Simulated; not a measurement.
Sn:
```cif
data_Sn6
_chemical_formula_sum 'Sn6'
_space_group_name_H-M_alt 'P 1'
_space_group_IT_number 1
_cell_length_a 6.98674
_cell_length_b 6.98674
_cell_length_c 6.98674
_cell_angle_alpha 109.471
_cell_angle_beta 109.471
_cell_angle_gamma 109.471
loop_
_space_group_symop_operation_xyz
  'x, y, z'
loop_
_atom_site_label
_atom_site_type_symbol
_atom_site_fract_x
_atom_site_fract_y
_atom_site_fract_z
_atom_site_occupancy
Sn1 Sn 0.50000 0.75000 0.25000 1
Sn2 Sn 0.25000 0.50000 0.75000 1
Sn3 Sn 0.75000 0.50000 0.25000 1
Sn4 Sn 0.50000 0.25000 0.75000 1
Sn5 Sn 0.25000 0.75000 0.50000 1
Sn6 Sn 0.75000 0.25000 0.50000 1
```

A property workflow with the unnamed program at the PBEsol level (PAW), all on one shared machine, so costs are rough. They are CPU times relative to one bare SCF run on the 7×7×7 mesh, and much of their spread comes from the meshes listed.

```json
[
 {"step": "first relaxation (looser thresholds)", "k-mesh, cutoff": "7×7×7, 420 eV", "relative cost": "5"},
 {"step": "final relaxation", "k-mesh, cutoff": "5×5×5, 420 eV", "relative cost": "2"},
 {"step": "SCF, bands and DOS", "k-mesh, cutoff": "7×7×7 (DOS 11×11×11), 420 eV", "relative cost": "8"},
 {"step": "SCF and bands with spin–orbit coupling", "k-mesh, cutoff": "6×6×6, 420 eV", "relative cost": "20"},
 {"step": "elastic tensor (finite strains)", "k-mesh, cutoff": "11×11×11, 420 eV", "relative cost": "100"},
 {"step": "six volumes for the equation of state", "k-mesh, cutoff": "7×7×7, 420 eV", "relative cost": "6"}
]
```

Two routes to the bulk modulus. The equation of state gives 31.6 GPa at cost 6; the elastic tensor gives K_Reuss = 31.6 GPa at cost 100, with the shear constants besides. The equation of state is cheaper, in part as the elastic run took a denser mesh. The moduli differ by 0.0 %.

Space group Im-3m. The crystal is hypothetical, with tin put on the sites of a known structure type; the Crystallography Open Database copy checked does not list it. It is not the phase usual at ambient conditions (space group No. 141). The PBEsol relaxation kept the symmetry of its start; whether a distortion lowers the energy is not shown. As this level gives no gap, shear constants depend on the k-mesh and smearing (Fermi–Dirac, 0.1 eV here). Scalar-relativistic: spin–orbit coupling is off unless named, which matters more the heavier the elements.

Potentials: the earlier of the program's two PAW sets. The files were generated under PBE; for other functionals the program regenerates the frozen cores, and for LDA and PBEsol the local potential too.
